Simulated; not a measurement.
LaSF:
```
LaSF
1.0
    4.05686     0.00000     0.00000
    0.00000     4.05686     0.00000
    0.00000     0.00000     7.02635
La S F
2 2 2
Direct
  0.00000   0.50000   0.76842
  0.50000   0.00000   0.23158
  0.50000   0.00000   0.64960
  0.00000   0.50000   0.35040
  0.50000   0.50000   0.00000
  0.00000   0.00000   0.00000
```

Relaxed with PBE. Special points in fractions of this cell's reciprocal vectors: Γ (0.000, 0.000, 0.000); X (0.000, 0.500, 0.000); M (0.500, 0.500, 0.000); Z (0.000, 0.000, 0.500); R (0.000, 0.500, 0.500); A (0.500, 0.500, 0.500).

Q: List the band energies nearest the valence-band maximum at these points for DFT-PBE with PAW potentials.

A: In eV from the valence-band maximum; about four levels below and three above (degenerate sets whole), none deeper than 8.9 eV; points with the same levels are listed once.

```json
[
 {"k": "Γ", "below": "-1.24 -1.24 -0.06 -0.06 0.00", "above": "1.49 2.71 3.14 3.14 3.15"},
 {"k": "X", "below": "-1.58 -1.58 -0.91 -0.91", "above": "3.04 3.04 3.30 3.30"},
 {"k": "M", "below": "-1.20 -1.20 -0.50 -0.50", "above": "3.02 3.02 3.21 3.21"},
 {"k": "Z", "below": "-1.13 -1.13 -0.67 -0.15 -0.15", "above": "2.01 2.18 3.16 3.16"},
 {"k": "R", "below": "-1.52 -1.52 -0.83 -0.83", "above": "3.03 3.03 3.28 3.28 3.28 3.28"},
 {"k": "A", "below": "-1.01 -1.01 -0.48 -0.48", "above": "3.05 3.05 3.16 3.16"}
]
```

Space group P4/nmm. The first step of the workflow began from a Materials Project structure, measured or hypothetical; the Crystallography Open Database files this formula in space group No. 129, but the cells were not matched. Its standing as an ambient phase is unchecked. The PBE relaxation kept the symmetry of its start; its stability against distortions is not shown here. Spin–orbit coupling is left out wherever it is not named.

Potentials: the later of the program's two PAW sets.
